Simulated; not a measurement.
SnPd3:
```
CELL_PARAMETERS angstrom
      4.03934     0.00000     0.00000
      0.00000     4.03934     0.00000
      0.00000     0.00000     4.03934
ATOMIC_POSITIONS crystal
  Pd 0.50000 0.50000 0.00000
  Pd 0.00000 0.50000 0.50000
  Pd 0.50000 0.00000 0.50000
  Sn 0.00000 0.00000 0.00000
```

Relaxed with PBE.

Task: Which orbitals make up the states near the Fermi level in DFT-PBE with PAW potentials?

Result: Within 0.5 eV of the Fermi level: Pd 4d 81 %, Sn 5p 9 %, outside the projected shells 7 %. Projections are on Löwdin-orthogonalised atomic valence shells; empty p or d shells of many metals are not among them.

Task: Tabulate the density of states.

Result: States/eV per cell of 4 atoms, in 0.25 eV bins, energy from the Fermi level.

```tsv
E (eV)	total	Pd 4d	Sn 5p	Sn 5s
-7.85	1.23	0.35	0.04	0.82
-7.60	0.03	0.01	0.00	0.02
-7.35	0.00	0.00	0.00	0.00
-7.10	0.00	0.00	0.00	0.00
-6.85	0.00	0.00	0.00	0.00
-6.60	0.00	0.00	0.00	0.00
-6.35	0.00	0.00	0.00	0.00
-6.10	0.02	0.00	0.01	0.00
-5.85	0.32	0.08	0.21	0.00
-5.60	0.65	0.19	0.40	0.01
-5.35	1.18	0.41	0.67	0.02
-5.10	3.02	1.40	1.42	0.04
-4.85	2.66	1.57	0.94	0.03
-4.60	3.18	1.90	1.16	0.01
-4.35	4.47	3.39	0.94	0.01
-4.10	6.72	5.95	0.65	0.03
-3.85	8.03	7.14	0.72	0.03
-3.60	7.09	6.65	0.32	0.01
-3.35	6.96	6.45	0.40	0.01
-3.10	5.86	5.31	0.43	0.01
-2.85	8.75	8.15	0.45	0.01
-2.60	6.74	6.19	0.40	0.01
-2.35	5.24	4.74	0.37	0.02
-2.10	4.91	4.60	0.22	0.01
-1.85	8.88	8.56	0.20	0.01
-1.60	12.07	11.68	0.23	0.02
-1.35	6.77	6.38	0.23	0.06
-1.10	8.39	7.58	0.24	0.28
-0.85	4.97	4.03	0.26	0.20
-0.60	4.25	3.33	0.32	0.21
-0.35	5.04	4.19	0.34	0.18
-0.10	2.01	1.65	0.17	0.06
0.15	0.21	0.14	0.06	0.00
0.40	0.49	0.24	0.15	0.00
0.65	1.09	0.48	0.37	0.01
0.90	2.54	1.24	1.04	0.04
1.15	2.23	0.92	0.97	0.07
1.40	1.65	0.57	0.74	0.08
1.65	1.51	0.45	0.68	0.08
1.90	1.41	0.37	0.65	0.09
2.15	1.30	0.30	0.59	0.09
2.40	1.22	0.25	0.55	0.08
2.65	1.18	0.22	0.53	0.07
2.90	1.07	0.18	0.48	0.06
3.15	1.02	0.16	0.44	0.05
3.40	0.95	0.13	0.39	0.04
3.65	0.83	0.10	0.32	0.03
3.90	0.81	0.09	0.32	0.03
4.15	0.76	0.07	0.25	0.02
4.40	0.89	0.06	0.21	0.02
4.65	1.19	0.05	0.15	0.03
```

Space group Pm-3m (Cu3Au type). The workflow started from an entry of the Crystallography Open Database (COD), which files this formula under 2 space groups. Its standing as an ambient phase is unchecked. The cell was relaxed with PBE under the symmetry of its start; its stability against distortions is not shown here. The run is not spin-polarised. Scalar-relativistic: spin–orbit coupling is off unless named, which matters more the heavier the elements.

Potentials: the later of the program's two PAW sets.
